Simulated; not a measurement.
SiGeO₃:
```
CELL_PARAMETERS angstrom
      3.38944     0.00000     0.00000
      0.00000     3.38944     0.00000
      0.00000     0.00000     4.28360
ATOMIC_POSITIONS crystal
  Si 0.50000 0.50000 0.60092
  Ge 0.00000 0.00000 0.14625
  O  0.00000 0.50000 0.48279
  O  0.50000 0.00000 0.48279
  O  0.50000 0.50000 0.97744
```

Cartesian axes are those of the cell as given.

Q: Give the high-frequency dielectric tensor and the Born effective charge tensors of the independent atoms from DFPT, LDA (plane waves, PAW).

A: 
ε∞:
```
5.86  0.00  0.00
0.00  5.86  0.00
0.00  0.00  4.99
```
Z* of atom 1 (Si), rows: field, columns: displacement, in e:
```
3.89  0.00  0.00
0.00  3.89  0.00
0.00  0.00  4.37
```
Z* of atom 2 (Ge), rows: field, columns: displacement, in e:
```
4.27  0.00  0.00
0.00  4.27  0.00
0.00  0.00  2.72
```
Z* of atom 3 (O), rows: field, columns: displacement, in e:
```
-2.80   0.00   0.00
 0.00  -2.59   0.00
 0.00   0.00  -2.23
```
Z* of atom 5 (O), rows: field, columns: displacement, in e:
```
-2.77   0.00   0.00
 0.00  -2.77   0.00
 0.00   0.00  -2.62
```

Space group P4mm. The start of the workflow was typed in or built on a structure type; neither database checked (COD, Materials Project) lists it. Its standing as an ambient phase is unchecked. The cell was relaxed with LDA under the symmetry of its start. At this level the phase is dynamically unstable (imaginary phonons). A crystal of weakly bound units computed without a dispersion correction: the cell and the soft elastic constants depend strongly on that. Spin–orbit coupling is left out wherever it is not named.

Potentials: the earlier of the program's two PAW sets. The files were generated under PBE; for other functionals the program regenerates the frozen cores, and for LDA and PBEsol the local potential too.
